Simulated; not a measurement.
Ce₂CuSi₃:
```
Ce2CuSi3
1.0
    4.08310     0.00000     0.00000
   -2.04155     3.53607     0.00000
    0.00000     0.00000     8.08065
Ce Si Cu
2 3 1
Direct
  0.33333   0.66667   0.75224
  0.33333   0.66667   0.24776
  0.66667   0.33333   0.00000
  0.00000   0.00000   0.50000
  0.00000   0.00000   0.00000
  0.66667   0.33333   0.50000
```

Relaxed with r²SCAN. Special points in fractions of this cell's reciprocal vectors: Γ (0.000, 0.000, 0.000); M (0.500, 0.000, 0.000); K (0.333, 0.333, 0.000); A (0.000, 0.000, 0.500); L (0.500, 0.000, 0.500); H (0.333, 0.333, 0.500).

**Question.** List the band energies nearest the Fermi level at these points for the unnamed program at the r²SCAN level (PAW).

**Answer.** In eV from the Fermi level; about four levels below and three above (degenerate sets whole), none deeper than 8.9 eV; points with the same levels are listed once.

```csv
k,below,above
Γ,-0.56 -0.56 -0.22 -0.22 -0.07,0.31 0.33 0.33
M,-2.27 -1.67 -1.46 -0.57,0.19 0.22 0.31
K,-2.36 -2.08 -2.01 -0.76,0.04 0.08 0.17
A,-0.51 -0.51 -0.27 -0.27 -0.18,0.00 0.30 0.38 0.38
L,-1.72 -1.69 -1.59 -0.72,0.05 0.20 0.34
H,-2.01 -1.96 -1.12 -0.28,0.21 0.31 0.33 0.33
```

Space group P-6m2. The first step of the workflow began from a Materials Project structure, measured or hypothetical; the Crystallography Open Database copy checked does not list it. With Si and Cu taken as one species the cell has the higher symmetry P6/mmm, so it may be an ordered model of a mixed-site phase. Its standing as an ambient phase is unchecked. The r²SCAN relaxation kept the symmetry of its start; whether a distortion lowers the energy is not shown. No spin polarisation was allowed. The 4f shell is in the valence. No Hubbard U is applied. Spin–orbit coupling is left out wherever it is not named.

Potentials: the later of the program's two PAW sets.
